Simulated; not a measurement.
A starting guess for HfO2:

```yaml
crystal:
  lattice:
    - [2.98748, 0.00000, 0.00000]
    - [-1.49374, 2.58723, 0.00000]
    - [0.00000, 0.00000, 4.81942]
  atoms:
    - { symbol: Hf, position: [0.00000, 0.00000, 0.00000] }
    - { symbol: O, position: [0.33333, 0.66667, 0.25200] }
    - { symbol: O, position: [0.66667, 0.33333, 0.74800] }
```

### Question
What pressure and largest force component does DFT-r²SCAN+D4 with PAW potentials find here?

### Answer
8.7 GPa and 3.05 eV/Å.

### Question
Cell and atoms are relaxed under the start's symmetry. What changes?

### Answer
The volume grows by 13.5 % and the energy changes by -407 meV/atom; space group P-3m1. Structure at the end of this first relaxation, on a 9×9×5 k-mesh:
```yaml
crystal:
  lattice:
    - [3.22937, 0.00000, 0.00000]
    - [-1.61469, 2.79672, 0.00000]
    - [0.00000, 0.00000, 4.67967]
  atoms:
    - { symbol: Hf, position: [0.00000, 0.00000, 0.00000] }
    - { symbol: O, position: [0.33333, 0.66667, 0.20500] }
    - { symbol: O, position: [0.66667, 0.33333, 0.79500] }
```

The cell is a constructed one: a structure type filled with these elements; neither database checked (COD, Materials Project) lists it. It is not the phase usual at ambient conditions (monoclinic, space group No. 14). The r²SCAN+D4 relaxation kept the symmetry of its start; whether a distortion lowers the energy is not shown. The run is not spin-polarised. Scalar-relativistic: spin–orbit coupling is off unless named, which matters more the heavier the elements.

Potentials: the earlier of the program's two PAW sets. The files were generated under PBE; for other functionals the program regenerates the frozen cores, and for LDA and PBEsol the local potential too.
